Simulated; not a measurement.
BaHfO3:
```
CELL_PARAMETERS angstrom
      4.20629     0.00000     0.00000
      0.00000     4.20629     0.00000
      0.00000     0.00000     4.20629
ATOMIC_POSITIONS crystal
  Ba 0.00000 0.00000 0.00000
  Hf 0.50000 0.50000 0.50000
  O  0.00000 0.50000 0.50000
  O  0.50000 0.50000 0.00000
  O  0.50000 0.00000 0.50000
```

Relaxed with PBE.

Problem. Give charges and volumes of the independent atoms from Bader basins, PBE in a plane-wave PAW code.

Solution. 

```tsv
atom	Bader charge (e)	Bader volume (Å³)
Ba1	+1.54	22.7
Hf2	+2.59	10.2
O3	-1.37	13.9
```

Space group Pm-3m (cubic perovskite). The cell was relaxed with PBE under the symmetry of its start; phonons on a q-mesh show no instability. No spin polarisation was allowed. Scalar-relativistic: spin–orbit coupling is off unless named, which matters more the heavier the elements.

Potentials: the later of the program's two PAW sets.
